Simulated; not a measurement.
The slice is one period of a {100} plane through atoms; its size isn't given.

The numbers are results of PBEsol (plane waves to 420 eV, PAW, scalar-relativistic), not measurements. These are valence fields of a PAW run, semicore shells included where kept as valence: close to a nucleus they are smooth pseudo fields.

```
|###**++=-::.         .::-=++**##|
|###**+==-:..         ..:-==+**##|
|#***++=--:..         ..:--=++***|
|***++==-::...       ...::-==++**|
|++++==--::.............::--==+++|
|++===--::...............::--===+|
|===---:::..:::::::::::..:::---==|
|----::::::::---===---::::::::---|
|::::::..:::-==+++++==-:::..:::::|
|::......::-=++*****++=-::......:|
|.......::-=+**#####**+=-::......|
|    ...:-=+**#%%%%%#**+=-:...   |
|     ..:-=+*#%%@@@%%#*+=-:..    |
|     ..:-+*#%%@@@@@%%#*+-:..    |
|     ..:=+*#%@@@@@@@%#*+=:..    |
|     ..:=+*#%@@@@@@@%#*+=:..    |
|     ..:=+*#%@@@@@@@%#*+=:..    |
|     ..:-+*#%%@@@@@%%#*+-:..    |
|     ..:-=+*#%%@@@%%#*+=-:..    |
|    ...:-=+**#%%%%%#**+=-:...   |
|.......::-=+**#####**+=-::......|
|::......::-=++*****++=-::......:|
|::::::..:::-==+++++==-:::..:::::|
|----::::::::---===---::::::::---|
|===---:::..:::::::::::..:::---==|
|++===--::...............::--===+|
|++++==--::.............::--==+++|
|***++==-::...       ...::-==++**|
|#***++=--:..         ..:--=++***|
|###**+==-:..         ..:-==+**##|
|###**++=-::.         .::-=++**##|
|####*++=-::.         .::-=++*###|
```
Scale: ten equal steps from -0.86 (start of ' ') to 1.46 (end of '@'), in the order ' .:-=+*#%@'. Values: log₁₀ of the valence density in e/Å³. The map has 32 points along u (one character each, u = 0 at the left) and 32 along v (v = 0 in the bottom row). The scale is logarithmic, as a density can span decades between atoms and voids.

```
|xxxxx@@@@#+-:       :-+#@@@@xxxx|
|xxxx@@@@%#+-.       .-+#%@@@@xxx|
|xxx%@@@@%*=:.       .:=*%@@@@%xx|
|xx@@@@@%#+:.         .:+#%@@@@@x|
|@@@@@@@#+-.           .-+#@@@@@@|
|@@@@@@#+-.             .-+#@@@@@|
|@@@@%#+-.     .....     .-+#%@@@|
|@@%%#+-.    .::---::.    .-+#%%@|
|###*+-.    .:-==+==-:.    .-+*##|
|+++=:.    .-=+*****+=-.    .:=++|
|---:.    .-=+*##%##*+=-.    .:--|
|::..    .:=+#%%xxx%%#+=:.    ..:|
|        :-+*%%xxxxx%%*+-:       |
|       .:=*#%xxxxxxx%#*=:.      |
|       .-=*#xxxxxxxxx#*=-.      |
|       .-+*%xxxxxxxxx%*+-.      |
|       .-=*#xxxxxxxxx#*=-.      |
|       .:=*#%xxxxxxx%#*=:.      |
|        :-+*%%xxxxx%%*+-:       |
|::..    .:=+#%%xxx%%#+=:.    ..:|
|---:.    .-=+*##%##*+=-.    .:--|
|+++=:.    .-=+*****+=-.    .:=++|
|###*+-.    .:-==+==-:.    .-+*##|
|@@%%#+-.    .::---::.    .-+#%%@|
|@@@@%#+-.     .....     .-+#%@@@|
|@@@@@@#+-.             .-+#@@@@@|
|@@@@@@@#+-.           .-+#@@@@@@|
|xx@@@@@%#+:.         .:+#%@@@@@x|
|xxx%@@@@%*=:.       .:=*%@@@@%xx|
|xxxx@@@@%#+-.       .-+#%@@@@xxx|
|xxxxx@@@@#+-:       :-+#@@@@xxxx|
|xxxxx@@@@#+-:       :-+#@@@@xxxx|
```
Scale: ten equal steps from 0.09 (start of ' ') to 0.82 (end of '@'), in the order ' .:-=+*#%@'. Values: electron localisation function (ELF). The map has 32 points along u (one character each, u = 0 at the left) and 32 along v (v = 0 in the bottom row). Points within 0.4 Å of a nucleus are blanked (x), as the pseudised field means little there.

Task: Which relaxed crystal do these maps come from?
A. hypothetical ZrSi (rock salt)
B. MnO (rock salt)
C. hypothetical FeGe (rock salt)

Result: B, MnO (rock salt). Atoms on the slice: O at (0.00, 0.00); Mn at (0.50, 0.50)

All were relaxed with their symmetry unable to fall. FeGe was placed on the rocksalt prototype; in this space group it isn't among the measured cells at hand, so it is a hypothetical phase, unless it forms under other conditions; the measured ambient cells at hand have space group No. 198. MnO is run spin-polarised and with no Hubbard U; the real compound is an antiferromagnetic insulator, a state that this run doesn't describe. Relaxed FeGe ends ferromagnetic. Relaxed MnO ends ferromagnetic. ZrSi is run without spin polarisation. ZrSi was placed on the rocksalt prototype; in this space group it isn't among the measured cells at hand, so it is a hypothetical phase, unless it forms under other conditions. The magnetic order is the one the run started from; other orders were not tried. (This holds for the magnetic or f-shell members.)
